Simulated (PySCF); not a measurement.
**C4H6F2 (SMILES CC(C)=C(F)F): properties at several levels of theory**

| quantity | value | level | conditions |
|---|---|---|---|
| dipole moment | 1.67 D | B3LYP/def2-TZVP, PySCF | [1] |
| dipole moment | 1.49 D | PBE/def2-TZVP, PySCF | [1] |
| highest occupied level | -6.64 eV | B3LYP/def2-TZVP, PySCF | [1] |
| highest occupied level | -5.57 eV | PBE/def2-TZVP, PySCF | [1] |
| mean static polarisability | 50.7 bohr³ | B3LYP/def2-TZVP, PySCF | [1] |
| mean static polarisability | 52.0 bohr³ | PBE/def2-TZVP, PySCF | [1] |
| orbital gap | 7.31 eV | B3LYP/def2-TZVP, PySCF | [1] |
| orbital gap | 5.51 eV | PBE/def2-TZVP, PySCF | [1] |

[1] gas phase, geometry PBE0-D3(BJ)/def2-SVP.

Levels differ between rows, so values are not all on one footing.
